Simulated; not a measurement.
**Sensitivity of the gradients in CoPtO₂ to the input**

Cell: a computed structure from the Materials Project (it need not be an observed phase), atoms as given.

```
Co Pt O
1.0
     1.41227    0.81537    5.93939
    -1.41227    0.81537    5.93939
     0.00000   -1.63075    5.93939
Co Pt O
1 1 2
Cartesian
  0.0000 0.0000 8.9091
  0.0000 0.0000 0.0000
  0.0000 0.0000 15.8182
  0.0000 0.0000 2.0000
```

Atom numbers follow the list; atoms alike are taken as one site, whose name carries the number of the first.

Reference run. Level of theory: DFT, PBE, plane waves and PAW, scalar-relativistic, collinear spin, 420 eV cutoff, Γ-centred 13×13×13 k-points, Fermi–Dirac smearing 0.05 eV. Start moments as typed (μB): 3 on each Co, none on the rest.

Problem. The input is changed as follows: `hamiltonian.hubbard`: not typed → {sites: [{species: Pt, l: d, u_eff: 2.0}], double_counting: amf}; `kpoints.mp_grid.grid`: [13, 13, 13] → [9, 9, 9]. What happens to V_zz (10²¹ V/m²) and η?

Solution. 

```
site  atom  V_zz reference  η reference  V_zz changed  η changed
  Co     1            1.73         0.00          1.70       0.00
  Pt     2           11.68         0.00         14.27       0.00
   O     3            4.70         0.00          4.62       0.00
```

The largest change of V_zz is on Pt, from 11.68 to 14.27. In per cent, |V_zz| changes by +22 on Pt, -2 on O (all sites that start above 2). SCF iterations: 13 and 20. New warnings: filled band counts differ across k points. In the changed run the k-mesh is coarser than the standard one, so its values aren't converged ones.

On the reference run: At this cell the PBE pressure is 6 GPa, so with PBE the cell would grow if it were relaxed. The entry's cell may itself be off. With no gap above 0.1 eV, as in a metal, the gradients can converge slowly in k. Spin–orbit coupling is left out, which by the program's warning shifts gradients at and beside heavy atoms such as Pt by some per cent, and by up to a factor of two. Semilocal functionals can leave a metal where correlation in the d or f shell opens a gap in the real compound, and that would change the values at and beside Co. With these PAW files V_zz is typically within 2 to 3 % of all-electron values, but misses above 10 % occur on Co. The start moments die out, and the run ends without spin.

Cost: of two timed runs behind this (inputs of 4 atoms), the shorter needed 35 s of wall time and the longer 67 s, on one thread of Arm Neoverse V1. Launch command: `dft run input.yaml --threads 1 --pin off --max-ram 3072MiB --backend cpu --events-out ev --progress --plain --runs-dir out`. The hosts were shared with other jobs. The program was a development build.
